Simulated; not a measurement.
Consider the following.

BaCd2P2:
```
BaCd2P2
1.0
    4.42313     0.00000     0.00000
   -2.21157     3.83054     0.00000
    0.00000     0.00000     7.59962
Ba Cd P
1 2 2
Cartesian
  0.00000   0.00000   0.00000
  2.21157   1.27685   2.80659
  0.00000   2.55370   4.79303
  2.21157   1.27685   5.56626
  0.00000   2.55370   2.03336
```

This is the r²SCAN-relaxed structure.

All from the unnamed program at the r²SCAN level (PAW), unless another level is named. Estimate the Bader charges.

Ba +1.36, Cd +0.56, P -1.24 e.

Space group P-3m1. The first step of the workflow began from a Materials Project structure, measured or hypothetical; the Crystallography Open Database copy checked does not list it. Whether it is the stable phase at ambient conditions was not checked. Symmetry was held in the r²SCAN relaxation; its stability against distortions is not shown here. Spin–orbit coupling is left out wherever it is not named.

Potentials: the later of the program's two PAW sets.
